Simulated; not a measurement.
In DFT-PBE with PAW potentials, LiAlO2 in the trigonal phase (R-3m; Li on 3a, Al on 3b, O on 6c) relaxes to a = 2.825 Å, c = 14.349 Å. Li has 6 nearest neighbours from 2.13 Å (octahedral); Al has 6 nearest neighbours from 1.93 Å (octahedral). Against the elements it lies at -2.69 eV/atom, with no fitted shifts.

The Kohn–Sham gap is 6.17 eV (indirect).

The workflow started from a Materials Project entry (that database holds measured and hypothetical structures alike); the Crystallography Open Database copy checked does not list it. COD files the formula under space group No. 92, so this cell is another polymorph or a model. Its standing as an ambient phase is unchecked. The PBE relaxation kept the symmetry of its start; its stability against distortions is not shown here. The references are the lowest solids computed at this level, not always the standard phases (solids in place of the gases).

Potentials: the later of the program's two PAW sets.
